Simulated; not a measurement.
Level of theory: DFT PBE, scalar-relativistic, plane waves, PAW. All cells share a 420 eV cutoff and Γ-centred k meshes spaced at most about 0.3 Å⁻¹ (about 0.25 or finer for metals, 2π included). Collinear spin in cells that started with moments and kept them past the coarse steps, no spin elsewhere.

These are static total energies at zero pressure. All come from trial cells, and lower structures may exist.

Question: These unrelaxed guesses for MoRu are each relaxed within their symmetry. Order them by the energy at which they end, lowest first.
A.

```cif
data_structure
_symmetry_space_group_name_H-M 'P4/nmm:1'
_symmetry_Int_Tables_number 129
_cell_length_a 3.9355
_cell_length_b 3.9355
_cell_length_c 3.9372
_cell_angle_alpha 90.000
_cell_angle_beta 90.000
_cell_angle_gamma 90.000
_cell_volume 60.98
loop_
_atom_site_label
_atom_site_type_symbol
_atom_site_symmetry_multiplicity
_atom_site_Wyckoff_symbol
_atom_site_fract_x
_atom_site_fract_y
_atom_site_fract_z
_atom_site_occupancy
Mo1 Mo 2 b 0.00000 0.00000 0.50000 1
Ru1 Ru 2 c 0.50000 0.00000 0.69209 1
```

B.

```cif
data_structure
_symmetry_space_group_name_H-M 'Fd-3m:1'
_symmetry_Int_Tables_number 227
_cell_length_a 6.5182
_cell_length_b 6.5182
_cell_length_c 6.5182
_cell_angle_alpha 90.000
_cell_angle_beta 90.000
_cell_angle_gamma 90.000
_cell_volume 276.94
loop_
_atom_site_label
_atom_site_type_symbol
_atom_site_symmetry_multiplicity
_atom_site_Wyckoff_symbol
_atom_site_fract_x
_atom_site_fract_y
_atom_site_fract_z
_atom_site_occupancy
Mo1 Mo 8 a 0.25000 0.25000 0.25000 1
Ru1 Ru 8 b 0.00000 0.00000 0.50000 1
```

C.

```cif
data_structure
_symmetry_space_group_name_H-M 'Fm-3m'
_symmetry_Int_Tables_number 225
_cell_length_a 4.6654
_cell_length_b 4.6654
_cell_length_c 4.6654
_cell_angle_alpha 90.000
_cell_angle_beta 90.000
_cell_angle_gamma 90.000
_cell_volume 101.55
loop_
_atom_site_label
_atom_site_type_symbol
_atom_site_symmetry_multiplicity
_atom_site_Wyckoff_symbol
_atom_site_fract_x
_atom_site_fract_y
_atom_site_fract_z
_atom_site_occupancy
Mo1 Mo 4 a 0.00000 0.00000 0.00000 1
Ru1 Ru 4 b 0.50000 0.00000 0.00000 1
```

Answer: A (ends in P4/mmm, CuAu (L1_0) type, 0 meV/atom), B (ends in Fd-3m, NaTl (B32) type, 225 meV/atom), C (ends in Fm-3m, rock salt type, 0.82 eV/atom). Even the lowest end lies +0.06 eV/atom against the elements.

The magnetic state reached may not be the lowest. Cells relaxed within their symmetry can be saddle points. Some types were kept out of the candidates beforehand, so the set may lack a known form.

Run times: 3 of the runs behind this (PBE cell relaxation; inputs of 2 to 4 atoms) needed 26 s to 2.2 min of wall time each, on one thread of Arm Neoverse V1. Launch command: `dft run input.yaml --threads 1 --pin off --max-ram 2560MiB --backend cpu --events-out ev --progress --plain --runs-dir out`. The hosts were shared, so the times are rough. The program was a development build.
